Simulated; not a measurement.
CrCl3:
```yaml
crystal:
  lattice:
    - [2.98861, 5.17335, 0.00000]
    - [-2.98861, 5.17335, 0.00000]
    - [-1.93452, 0.00000, 5.82058]
  atoms:
    - { symbol: Cr, position: [0.83342, 0.83342, 0.00000] }
    - { symbol: Cr, position: [0.16658, 0.16658, 0.00000] }
    - { symbol: Cl, position: [0.42622, 0.92793, 0.77173] }
    - { symbol: Cl, position: [0.57378, 0.07207, 0.22827] }
    - { symbol: Cl, position: [0.92793, 0.42622, 0.22827] }
    - { symbol: Cl, position: [0.07207, 0.57378, 0.77173] }
    - { symbol: Cl, position: [0.78110, 0.21890, 0.76963] }
    - { symbol: Cl, position: [0.21890, 0.78110, 0.23037] }
```
The run started spin-polarised and ended ferromagnetic.

Relaxed with r²SCAN+D4.

**Question.** Give charges and volumes of the independent atoms from Bader basins, r²SCAN+D4 in a plane-wave PAW code.

**Answer.** 

```csv
atom,Bader charge (e),Bader volume (Å³)
Cr1,+1.64,9.0
Cl3,-0.55,26.7
Cl7,-0.55,27.4
```

Space group C2/m. The workflow started from a Materials Project entry (that database holds measured and hypothetical structures alike); the Crystallography Open Database copy checked does not list it. COD files the formula under space group No. 153, so this cell is another polymorph or a model. Its standing as an ambient phase is unchecked. The r²SCAN+D4 relaxation kept the symmetry of its start; whether a distortion lowers the energy is not shown. The final state is ferromagnetic, chosen from 2 collinear starts compared on coarse meshes (ties went to the first, and starts can fall back to one state), not a proven ground state. Other orbital occupations within this spin state were not tried. No Hubbard U is applied.

Potentials: the later of the program's two PAW sets.
